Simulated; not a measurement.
NiPtC4N4 and its competing phases

Theory: DFT PBE, scalar-relativistic, plane waves, PAW. Settings: cutoff 420 eV, Γ-centred meshes spaced at most about 0.3 Å⁻¹, and about 0.25 Å⁻¹ or finer for metals (2π included), Gaussian smearing. Spin is collinear.

Formation energies are uncorrected and refer to the elements' standard structures at the same level (N₂ as a molecule).

These are static total energies at zero pressure. These runs have no spin–orbit coupling, which can matter for Pt. The reference form of C is held partly by dispersion forces, which this level lacks. The magnetic state reached may not be the lowest.

The competitors are the elements and 10 reference phases of this chemical system (from databases or known types, among them C2N3, C3N4, CN, Ni3C, Ni3N, Ni3Pt, Ni3PtC, NiCN2), relaxed at the same level; other known phases may be missing.

The candidate was reached from: two interpenetrating cyanide-bridged diamond nets.

```
Ni C Pt N
1.0
     5.84093    0.00000    0.00000
     0.00000    5.84093    0.00000
     0.00000    0.00000    5.84093
Ni C Pt N
1 4 1 4
Cartesian
  2.9205 2.9205 2.9205
  1.1491 1.1491 1.1491
  1.1491 4.6918 4.6918
  4.6918 1.1491 4.6918
  4.6918 4.6918 1.1491
  0.0000 0.0000 0.0000
  1.8287 1.8287 1.8287
  1.8287 4.0122 4.0122
  4.0122 1.8287 4.0122
  4.0122 4.0122 1.8287
```

Q: Is it stable, and against what?

A: Not stable. Its formation energy is 0.657 eV/atom. The lowest competing mixture at this composition is this:

```json
{"phase": "C", "space group": "-", "source": "element", "share of atoms": "0.4000", "ΔE_f (eV/atom)": "-0.0002"}
{"phase": "N₂ gas", "space group": "-", "source": "element", "share of atoms": "0.4000", "ΔE_f (eV/atom)": "0.000"}
{"phase": "NiPt", "space group": "P4/mmm (No. 123)", "source": "Materials Project", "share of atoms": "0.2000", "ΔE_f (eV/atom)": "-0.093"}
```

The lowest database cell of C (-0.0002) lies slightly below the reference, hence the non-zero entry.

The mixture lies at -0.019 eV/atom, and the candidate lies 0.68 eV/atom above it. The candidate matches no cell in the subsets of the Crystallography Open Database and the Materials Project at hand. Such a cell could exist only far from equilibrium. It carries parallel moments up to 1.5 μB.
